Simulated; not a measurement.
Data:

MnGe:
```
MnGe
1.0
    0.00000     2.55115     2.55115
    2.55115     0.00000     2.55115
    2.55115     2.55115     0.00000
Ge Mn
1 1
Direct
  0.00000   0.00000   0.00000
  0.50000   0.50000   0.50000
```
Starting moments (μB, in the order of the atoms Ge Mn): -0.6 3.7.

This is the r²SCAN-relaxed structure.

Question: All from r²SCAN (plane waves, PAW), unless another level is named. Give the electronic character.

Answer: metallic (no gap).

Question: Predict the formation energy from the elements (no fitted shifts).

Answer: 3.4 kJ/mol of atoms.

Question: Give the density of states at the Fermi level.

Answer: 0.36 states/eV per atom (mean over ±0.08 eV).

Space group Fm-3m (rock salt). A made-up cell: these elements were put on the sites of a structure type; neither database checked (COD, Materials Project) lists it. Whether it is the stable phase at ambient conditions was not checked. Symmetry was held in the r²SCAN relaxation; its stability against distortions is not shown here. The final state is ferromagnetic, chosen from 5 collinear starts compared on coarse meshes (ties went to the first, and starts can fall back to one state), not a proven ground state. Other orbital occupations within this spin state were not tried. For itinerant 3d metals, meta-GGAs of the SCAN family and hybrids are commonly reported to give too large moments. The references are the lowest solids computed at this level, not always the standard phases. The manganese reference at this level is an antiferromagnetic Cmcm phase, not α-Mn (plain r²SCAN puts it about 0.13 eV/atom below the α-Mn state found). Spin–orbit coupling is left out wherever it is not named.

Potentials: the later of the program's two PAW sets.
